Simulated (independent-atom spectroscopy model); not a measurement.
## Gd₂Al₆Si₄Pt: microprobe k-ratios

Material: Gd₂Al₆Si₄Pt, density 5.098 g/cm³ (from a cell in the Crystallography Open Database). Simulated microprobe data: single-scattering Monte Carlo (8000 tracks, Dirac elastic cross sections, Joy-Luo stopping), k-ratios against notional pure-element standards, absorption on the way out, no fluorescence or Coster-Kronig feeding. H to Be give no line.

Beam 15 keV at normal incidence, take-off angle 40°.

| line | mass share (%) | k-ratio | k / mass fraction | escaping fraction | mean depth (nm) |
| --- | --- | --- | --- | --- | --- |
| Gd Lα | 40.1 | 0.350 | 0.87 | 0.95 | 260 |
| Al Kα | 20.6 | 0.144 | 0.70 | 0.52 | 360 |
| Si Kα | 14.3 | 0.0990 | 0.69 | 0.52 | 350 |
| Pt Mα | 24.9 | 0.160 | 0.64 | 0.57 | 350 |

Run: 0.75 s of CPU time on 1 thread of Intel(R) Xeon(R) Processor @ 2.60GHz (shared host), peak memory 0.87 GiB. The time includes the standards where they had not yet been cached.
